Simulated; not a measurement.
Input:

Input:
```yaml
crystal:
  lattice:
    - [-3.410499954, 3.410499954, 2.1295468054]
    - [3.410499954, -3.410499954, 2.1295468054]
    - [3.410499954, 3.410499954, -2.1295468054]
  atoms:
    - { symbol: Ta, position: [0.7845857798, 0.6047198695, 0.3893056493] }
    - { symbol: Ta, position: [0.2154142202, 0.3952801305, 0.6106943507] }
    - { symbol: Ta, position: [0.6047198695, 0.2154142202, 0.8201340896] }
    - { symbol: Ta, position: [0.3952801305, 0.7845857798, 0.1798659104] }
    - { symbol: N, position: [0.5, 0.5, 0.0] }
    - { symbol: N, position: [0.9082786217, 0.3060741713, 0.2143527929] }
    - { symbol: N, position: [0.0917213783, 0.6939258287, 0.7856472071] }
    - { symbol: N, position: [0.3060741713, 0.0917213783, 0.3977955496] }
    - { symbol: N, position: [0.6939258287, 0.9082786217, 0.6022044504] }
kpoints:
  mp_grid: { grid: [11, 11, 11] }
basis: { xc_grid: 2 }
hamiltonian:
  xc: pbesol
  pseudopotentials: { kind: paw }
scf:
  occupations: { method: gaussian, width: 0.05 }
relax:
  f_tol: 0.002
  max_steps: 60
  cell: { stress_tol: 0.03 }
output: { eigenvalues: true }
```

Output (shortened):

```
Pseudopotential: Ta, paw, valence charge 13
Pseudopotential: N, paw, valence charge 5
Functional definition: PBEsol
Crystal: 9 atoms, lattice volume = 99.079 Å³
Basis set: ecut = 420 eV, 1939 PW (Γ), exchange–correlation on 72×72×72 points (8 copies of the dense FFT grid, shifted against one another)
Bands: 48, of which v1, the nominal top of the filled ones, is band 39 counted from 1 (38 counted from 0)
Symmetry: 8 space group operations
Space group: I4/m (ITA 87), of the structure as read, at distance tolerance 4.6e-5 Å
k-points: 186 of 1331
SCF iter   1: F=—  HF=-41129.758930 eV  |F-HF|=—  |Δ(HF+E_count)|=         —  Δρ=1.58e-2  dr2=2.43e-1  ethr=1.77e-3  ⟨swp⟩=6.7  Hψ=36371  notcnv=0  defer=2
preconditioner: auto → LDOS
SCF iter   2: F=—  HF=-41129.860614 eV  |F-HF|=—  |Δ(HF+E_count)|=   1.02e-1  Δρ=2.40e-2  dr2=6.91e-1  ethr=3.15e-4  ⟨swp⟩=3.7  Hψ=17311  notcnv=0  defer=566  recentre
SCF iter   3: F=—  HF=-41129.708875 eV  |F-HF|=—  |Δ(HF+E_count)|=   1.52e-1  Δρ=4.46e-3  dr2=2.23e-2  ethr=3.15e-4  ⟨swp⟩=3.4  Hψ=14968  notcnv=0  defer=566
SCF iter   4: F=—  HF=-41129.704601 eV  |F-HF|=—  |Δ(HF+E_count)|=   4.27e-3  Δρ=7.66e-4  dr2=2.42e-4  ethr=2.89e-5  ⟨swp⟩=2.0  Hψ=14745  notcnv=0  defer=549
SCF iter   5: F=—  HF=-41129.704695 eV  |F-HF|=—  |Δ(HF+E_count)|=   9.34e-5  Δρ=1.17e-4  dr2=1.05e-5  ethr=3.14e-7  ⟨swp⟩=2.0  Hψ=12507  notcnv=0  defer=549
SCF iter   6: F=—  HF=-41129.704696 eV  |F-HF|=—  |Δ(HF+E_count)|=   1.16e-6  Δρ=3.00e-5  dr2=6.91e-7  ethr=1.37e-8  ⟨swp⟩=2.9  Hψ=17188  notcnv=0  defer=549
SCF iter   7: F=-41129.704696 eV  HF=-41129.704696 eV  |F-HF|=4.72e-8  |Δ(HF+E_count)|=   4.78e-7  Δρ=6.88e-6  dr2=3.15e-8  ethr=1.30e-10  ⟨swp⟩=12.1  Hψ=43383  notcnv=0
SCF 1 converged in 7 iterations: F = -41129.704696 eV  dr2 = 3.15e-8
relax step   1: F+E_penalty+E_count = -41129.70469622 eV  Δ(F+E_penalty+E_count) = +0.000e0 eV  max|allowed force component| = 2.548e-2 eV/Å  Δτ_max = 0.0000 Å  P = +0.017 GPa  Ω = 99.079 Å³  (7 SCF iters, dr2 threshold 1.00e-7 eV, accepted)
Crystal: 9 atoms, lattice volume = 99.103 Å³
iter 1 solved again at ethr=1.67e-7 eV; its pass at ethr=3.10e-3 eV (dr2=1.28e-4 eV) is discarded
SCF iter   1: F=—  HF=-41129.704794 eV  |F-HF|=—  |Δ(HF+E_count)|=         —  Δρ=3.74e-4  dr2=1.13e-4  ethr=1.67e-7  ⟨swp⟩=3.1  Hψ=45392  notcnv=0
preconditioner: auto → LDOS
SCF iter   2: F=—  HF=-41129.704832 eV  |F-HF|=—  |Δ(HF+E_count)|=   3.82e-5  Δρ=3.67e-4  dr2=2.56e-4  ethr=1.47e-7  ⟨swp⟩=2.1  Hψ=15385  notcnv=0  recentre
SCF iter   3: F=—  HF=-41129.704774 eV  |F-HF|=—  |Δ(HF+E_count)|=   5.79e-5  Δρ=1.54e-4  dr2=2.41e-5  ethr=1.47e-7  ⟨swp⟩=2.0  Hψ=15285  notcnv=0
SCF iter   4: F=—  HF=-41129.704768 eV  |F-HF|=—  |Δ(HF+E_count)|=   6.65e-6  Δρ=3.10e-5  dr2=6.00e-7  ethr=3.13e-8  ⟨swp⟩=2.0  Hψ=12644  notcnv=0
SCF iter   5: F=-41129.704768 eV  HF=-41129.704768 eV  |F-HF|=8.15e-10  |Δ(HF+E_count)|=   7.90e-8  Δρ=4.37e-6  dr2=7.45e-9  ethr=5.27e-11  ⟨swp⟩=4.8  Hψ=42020  notcnv=0
SCF 2 converged in 5 iterations: F = -41129.704768 eV  dr2 = 7.45e-9
relax step   2: F+E_penalty+E_count = -41129.70476760 eV  Δ(F+E_penalty+E_count) = -7.138e-5 eV  max|allowed force component| = 1.431e-2 eV/Å  Δτ_max = 0.0025 Å  P = +0.006 GPa  Ω = 99.103 Å³  energy of the carried Pulay correction = -7.923e-5 eV  (5 SCF …
Crystal: 9 atoms, lattice volume = 99.098 Å³
iter 1 solved again at ethr=1.67e-8 eV; its pass at ethr=3.10e-3 eV (dr2=1.29e-5 eV) is discarded
SCF iter   1: F=—  HF=-41129.704821 eV  |F-HF|=—  |Δ(HF+E_count)|=         —  Δρ=1.12e-4  dr2=1.11e-5  ethr=1.67e-8  ⟨swp⟩=2.2  Hψ=39006  notcnv=0
preconditioner: auto → LDOS
SCF iter   2: F=—  HF=-41129.704824 eV  |F-HF|=—  |Δ(HF+E_count)|=   2.73e-6  Δρ=1.27e-4  dr2=2.88e-5  ethr=1.44e-8  ⟨swp⟩=2.3  Hψ=15439  notcnv=0
SCF iter   3: F=—  HF=-41129.704818 eV  |F-HF|=—  |Δ(HF+E_count)|=   5.95e-6  Δρ=5.47e-5  dr2=3.98e-6  ethr=1.44e-8  ⟨swp⟩=2.4  Hψ=15680  notcnv=0
SCF iter   4: F=—  HF=-41129.704817 eV  |F-HF|=—  |Δ(HF+E_count)|=   8.09e-7  Δρ=5.58e-6  dr2=6.35e-8  ethr=5.16e-9  ⟨swp⟩=2.0  Hψ=12525  notcnv=0
SCF iter   5: F=-41129.704817 eV  HF=-41129.704817 eV  |F-HF|=9.90e-10  |Δ(HF+E_count)|=   2.00e-8  Δρ=1.26e-6  dr2=1.38e-9  ethr=1.66e-11  ⟨swp⟩=5.4  Hψ=35136  notcnv=0
SCF 3 converged in 5 iterations: F = -41129.704817 eV  dr2 = 1.38e-9
relax step   3: F+E_penalty+E_count = -41129.70481734 eV  Δ(F+E_penalty+E_count) = -4.975e-5 eV  max|allowed force component| = 8.561e-4 eV/Å  Δτ_max = 0.0007 Å  P = +0.000 GPa  Ω = 99.098 Å³  energy of the carried Pulay correction = -6.224e-5 eV  (5 SCF …
Crystal: 9 atoms, lattice volume = 99.098 Å³
iter 1 solved again at ethr=4.72e-8 eV; its pass at ethr=3.10e-3 eV (dr2=3.63e-5 eV) is discarded
SCF iter   1: F=—  HF=-41129.704891 eV  |F-HF|=—  |Δ(HF+E_count)|=         —  Δρ=3.00e-6  dr2=3.85e-9  ethr=4.72e-8  ⟨swp⟩=4.5  Hψ=64931  notcnv=0
preconditioner: auto → LDOS
SCF iter   2: F=—  HF=-41129.704891 eV  |F-HF|=—  |Δ(HF+E_count)|=   6.46e-7  Δρ=2.66e-6  dr2=7.10e-9  ethr=5.01e-12  ⟨swp⟩=3.8  Hψ=23989  notcnv=0
SCF iter   3: F=—  HF=-41129.704891 eV  |F-HF|=—  |Δ(HF+E_count)|=   1.76e-9  Δρ=3.43e-7  dr2=4.56e-11  ethr=5.01e-12  ⟨swp⟩=2.0  Hψ=13128  notcnv=0
SCF iter   4: F=—  HF=-41129.704891 eV  |F-HF|=—  |Δ(HF+E_count)|=  2.91e-11  Δρ=2.19e-7  dr2=6.32e-11  ethr=1.00e-12  ⟨swp⟩=7.6  Hψ=39318  notcnv=0
SCF iter   5: F=-41129.704891 eV  HF=-41129.704891 eV  |F-HF|=5.82e-11  |Δ(HF+E_count)|=    0.00e0  Δρ=1.38e-7  dr2=2.43e-11  ethr=1.00e-12  ⟨swp⟩=4.0  Hψ=33672  notcnv=0
SCF 4 converged in 5 iterations: F = -41129.704891 eV  dr2 = 2.43e-11
relax step   4: F+E_penalty+E_count = -41129.70489137 eV  Δ(F+E_penalty+E_count) = -7.403e-5 eV  max|allowed force component| = 8.406e-4 eV/Å  Δτ_max = 0.0000 Å  P = +0.001 GPa  Ω = 99.098 Å³  stress off target by 6.16e-3 GPa  SCF on the basis re-selected at …
basis re-selected at this cell: Δ(F+E_penalty+E_count) = -7.403e-5 eV, ΔP = +0.001 GPa vs the last step
the relaxation is at rest under the 8 symmetry operations that the run kept from its start: a minimum is not shown …
SCF converged after 5 iterations
Stability not checked: this state was not tested for a lower state beside it, because too few of the mixer's solves of this state at the end of the SCF gave a …
Free energy (F): -41129.704891 eV
Harris-Foulkes:  -41129.704891 eV  (|F-HF|=5.82e-11)
Internal energy: -41129.703012 eV  (E = F + TS)
E sigma→0 (E₀):  -41129.703952 eV
Entropy (-TS):   -0.001879 eV (-0.209 meV/atom)
Fermi energy:    18.235556 eV
--- Per-component energies (eV) ---
  E_band       = -339.112441
  E_kinetic    = 2126.134508
  E_local      = -3202.175581  (includes V_loc(G=0)·N_el)
  E_nonlocal   = 297.307834
  E_hartree    = 1100.096874
  E_xc         = -1170.259503
  E_vxc        = -1201.463095  (∫ρ·V_xc dr)
  E_paw        = -33704.175857  (= ΣΔE_a)
  E_vpaw       = -559.110987  (= ΣTr[D̂ρ^β])
  E_aug_tail   = 0.001135  (compensation charges beyond the density's cutoff)
  E_ewald      = -6577.627502
  E_core_change = 0.995080  (= ΣΔE_core)
  E_smearing   = -0.001879  (= −TS)
  E_closure    = 0.000000  (closes the sum)
  Σ components = -41129.704891   (vs F -41129.704891, Δ=0.00e0)
  [band-id]    e_kinetic+e_local+e_nonlocal+2·e_hartree+e_vxc+e_vpaw+e_augmentation_tail = -339.112436   (vs E_band -339.112441, Δ=5.23e-6)
--- Forces (eV/Å), atoms counted from 1 ---
  atom   1  Ta     0.00000797     0.00077390     0.00000000
  atom   2  Ta    -0.00000797    -0.00077390     0.00000000
  atom   3  Ta    -0.00077390     0.00000797     0.00000000
  atom   4  Ta     0.00077390    -0.00000797     0.00000000
  atom   5  N      0.00000000     0.00000000     0.00000000
  atom   6  N     -0.00005971     0.00084060     0.00000000
  atom   7  N      0.00005971    -0.00084060     0.00000000
  atom   8  N     -0.00084060    -0.00005971     0.00000000
  atom   9  N      0.00084060     0.00005971     0.00000000
  max |Σ_I F_I| component: 0.0 eV/Å
--- Stress (GPa, compression-positive) ---
        0.004413       0.000000       0.000000
        0.000000       0.004413       0.000000
        0.000000       0.000000      -0.006157
  P = ⅓ Tr σ = 0.0009 GPa (0.009 kbar)
--- Band table (eV; the first three rows and the last of 186) ---
  k-point 0: bands = ["-50.7944", "-50.7196", "-50.7144", "-50.7144", "-17.7192", "-17.7084", "-17.5627", "-17.5627", "-17.5546", "-17.5546", "-17.3758", "-17.2281", "-17.1848", "-17.1406", "-17.0148", "-17.0148", "0.4624", "2.3180", "2.3180", "2.7689", …
  k-point 1: bands = ["-50.7932", "-50.7235", "-50.7143", "-50.7119", "-17.7256", "-17.6996", "-17.5742", "-17.5632", "-17.5551", "-17.5476", "-17.3645", "-17.2204", "-17.1858", "-17.1427", "-17.0283", "-17.0147", "0.5130", "2.2687", "2.3172", "2.7438", …
  k-point 2: bands = ["-50.7895", "-50.7304", "-50.7140", "-50.7090", "-17.7422", "-17.6673", "-17.6036", "-17.5826", "-17.5564", "-17.5133", "-17.3370", "-17.2027", "-17.1883", "-17.1490", "-17.0666", "-17.0145", "0.6594", "2.1534", "2.3137", "2.6698", …
  k-point 185: bands = ["-50.7536", "-50.7517", "-50.7230", "-50.7149", "-17.7512", "-17.7271", "-17.6179", "-17.4991", "-17.4733", "-17.3859", "-17.2949", "-17.2868", "-17.2453", "-17.2387", "-17.1160", "-16.9946", "1.8407", "1.9451", "1.9908", "2.2399", …
--- Relaxed structure (3 steps of the walk, 3 accepted, 1 SCFs on fresh bases) ---
  F+E_penalty+E_count = -41129.70489137 eV   max|allowed force component| = 8.406e-4 eV/Å   (the final SCF, on the basis selected at the relaxed cell)
  cell:  # Å, volume = 99.0979 Å³
    - [-3.4110766688182728, 3.4110766688182728, 2.129224725073843]
    - [3.4110766688182728, -3.4110766688182728, 2.129224725073843]
    - [3.4110766688182728, 3.4110766688182728, -2.129224725073843]
  atoms:
    - { symbol: Ta, position: [0.7844140016972498, 0.6048847048546556, 0.38929870655190524] }
    - { symbol: Ta, position: [0.21558599830275024, 0.39511529514534455, 0.6107012934480948] }
    - { symbol: Ta, position: [0.6048847048546554, 0.21558599830275024, 0.8204707031574057] }
    - { symbol: Ta, position: [0.39511529514534466, 0.7844140016972498, 0.17952929684259433] }
    - { symbol: N, position: [0.5000000000000001, 0.5000000000000001, 0.0] }
    - { symbol: N, position: [0.9084493073035413, 0.30626821119886827, 0.21471751850240936] }
    - { symbol: N, position: [0.09155069269645857, 0.6937317888011321, 0.7852824814975907] }
    - { symbol: N, position: [0.30626821119886805, 0.09155069269645855, 0.3978189038953266] }
    - { symbol: N, position: [0.693731788801132, 0.9084493073035413, 0.6021810961046734] }
```

Cost: around 4 core-minutes (rough) on shared cores.

The workflow started from a Materials Project entry (that database holds measured and hypothetical structures alike); the Crystallography Open Database copy checked does not list it. Whether it is the stable phase at ambient conditions was not checked. The PBEsol relaxation kept the symmetry of its start; whether a distortion lowers the energy is not shown. No spin polarisation was allowed. Spin–orbit coupling is left out wherever it is not named.

Potentials: the later of the program's two PAW sets.

The program is a plane-wave DFT code.
